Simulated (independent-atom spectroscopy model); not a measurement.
**X-ray reflectivity of Ga₂O₃ / CeO₂ / Rh / ZrN / Al₂O₃**

Simulated: specular X-ray reflectivity by Parratt recursion with Névot-Croce roughness and Henke factors; no beam divergence or background; θ is the grazing angle of incidence, not 2θ. Photon energy 10000 eV; layers from the top.

| layer | density (g/cm³) | thickness (nm) | roughness of its top (nm) |
| --- | --- | --- | --- |
| Ga₂O₃ | 5.49 | 5.01 | 0.68 |
| CeO₂ | 6.22 | 3.41 | 0.91 |
| Rh | 12.18 | 3.71 | 0.73 |
| ZrN | 6.57 | 20.6 | 0.29 |
| Al₂O₃ | 3.95 | substrate | 0.31 |

| θ (°) | log₁₀ R |
| --- | --- |
| 0.07 | -0.01 |
| 0.09 | -0.01 |
| 0.11 | -0.01 |
| 0.13 | -0.01 |
| 0.15 | -0.01 |
| 0.17 | -0.02 |
| 0.19 | -0.02 |
| 0.21 | -0.03 |
| 0.23 | -0.04 |
| 0.25 | -0.05 |
| 0.27 | -0.08 |
| 0.29 | -0.16 |
| 0.31 | -0.40 |
| 0.33 | -0.52 |
| 0.35 | -0.74 |
| 0.37 | -1.16 |
| 0.39 | -1.58 |
| 0.41 | -1.62 |
| 0.43 | -1.37 |
| 0.45 | -1.20 |
| 0.47 | -1.16 |
| 0.49 | -1.24 |
| 0.51 | -1.39 |
| 0.53 | -1.49 |
| 0.55 | -1.51 |
| 0.57 | -1.56 |
| 0.59 | -1.70 |
| 0.61 | -1.95 |
| 0.63 | -2.31 |
| 0.65 | -2.68 |
| 0.67 | -2.85 |
| 0.69 | -2.73 |
| 0.71 | -2.52 |
| 0.73 | -2.38 |
| 0.75 | -2.34 |
| 0.77 | -2.41 |
| 0.79 | -2.57 |
| 0.81 | -2.72 |
| 0.83 | -2.75 |
| 0.85 | -2.73 |
| 0.87 | -2.80 |
| 0.89 | -3.02 |
| 0.91 | -3.46 |
| 0.93 | -4.44 |
| 0.95 | -5.06 |
| 0.97 | -4.38 |
| 0.99 | -4.63 |
| 1.01 | -4.81 |
| 1.03 | -4.02 |
| 1.05 | -3.65 |
| 1.07 | -3.54 |
| 1.09 | -3.62 |
| 1.11 | -3.89 |
| 1.13 | -4.38 |
| 1.15 | -5.12 |
| 1.17 | -5.23 |
| 1.19 | -4.86 |
| 1.21 | -4.43 |
| 1.23 | -4.06 |
| 1.25 | -3.84 |

The reflectivity stays below one half from 0.31° on. Away from its ends the grid shows 5 minima deeper than 0.02 in log₁₀ R, and log₁₀ R is -3.8 at 1.25°.
